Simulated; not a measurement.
### Question
Each is relaxed and computed with DFT-r²SCAN with PAW potentials. Which is the only metal?
(A) GaSb, zinc blende
(B) GaAs, P4_2/mnm (Ga on 4g, As on 4f)
(C) SbAs, rock salt
(D) NaF, rock salt

### Answer
C, SbAs, rock salt. SbAs: metal; GaSb: gap 0.42 eV (direct); GaAs: gap 1.00 eV (indirect); NaF: gap 7.28 eV (direct). Typed or built starts, not in the databases checked: GaAs, P4_2/mnm (Ga on 4g, As on 4f). Not the usual ambient phase: GaAs, P4_2/mnm (Ga on 4g, As on 4f). Standing as an ambient phase not checked: SbAs, rock salt. Unstable at this level: SbAs, rock salt. All cells were relaxed under the symmetry of their starts (and spin orders); stability against distortions was not tested throughout. Spin–orbit coupling is left out wherever it is not named.

Potentials: the later of the program's two PAW sets.
